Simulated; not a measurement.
CsF:
```xyz
2
Lattice="0.0000 2.9781 2.9781 2.9781 0.0000 2.9781 2.9781 2.9781 0.0000" Properties=species:S:1:pos:R:3 pbc="T T T"
Cs     0.0000     0.0000     0.0000
F      2.9781     2.9781     2.9781
```

Relaxed with PBEsol.

Task: Give the optical modes at the zone centre with their infrared activity from DFPT, DFT-PBEsol with PAW potentials.

Result: Transverse frequencies, without the LO–TO term; a row sums one degenerate level.

| ω (cm⁻¹) | degeneracy | IR ((D/Å)²/amu) | activity | symmetry |
|---|---|---|---|---|
| 115 | 3 | 7.40 | IR | T1u |

Task: How high does the top mode go among those that the LO–TO term moves?

Result: 233 cm⁻¹ for q along x.

Space group Fm-3m (rock salt). Symmetry was held in the PBEsol relaxation; of distortions, only those at the zone centre were tested. Scalar-relativistic: spin–orbit coupling is off unless named, which matters more the heavier the elements.

Potentials: the later of the program's two PAW sets.
